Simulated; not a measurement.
AgI (zinc blende, space group No. 216) at seven volumes, r²SCAN in a plane-wave PAW code, scaled uniformly. One row is withheld.

```json
[
 {"V (Å³/atom)": "32.342", "P (GPa)": "3.53"},
 {"V (Å³/atom)": "33.408", "P (GPa)": "?"},
 {"V (Å³/atom)": "34.474", "P (GPa)": "0.96"},
 {"V (Å³/atom)": "35.540", "P (GPa)": "0.00"},
 {"V (Å³/atom)": "36.606", "P (GPa)": "-0.80"},
 {"V (Å³/atom)": "37.673", "P (GPa)": "-1.45"},
 {"V (Å³/atom)": "38.739", "P (GPa)": "-2.00"}
]
```

### Question
Fit the shown pressures and predict the withheld one.

### Answer
Third-order Birch–Murnaghan: P = (3/2)B₀(x^(7/2) − x^(5/2))[1 + (3/4)(B′ − 4)(x − 1)] with x = (V₀/V)^(2/3). Least squares on the six rows gives V₀ = 35.539 Å³/atom, B₀ = 29.14 GPa, B′ = 5.32. At V = 33.408, x = 1.0421 and P = 2.12 GPa. The run itself gave 2.12 GPa.

Space group F-43m (zinc blende). The cell was relaxed with r²SCAN under the symmetry of its start. No spin polarisation was allowed. Spin–orbit coupling is left out wherever it is not named.

Potentials: the earlier of the program's two PAW sets.
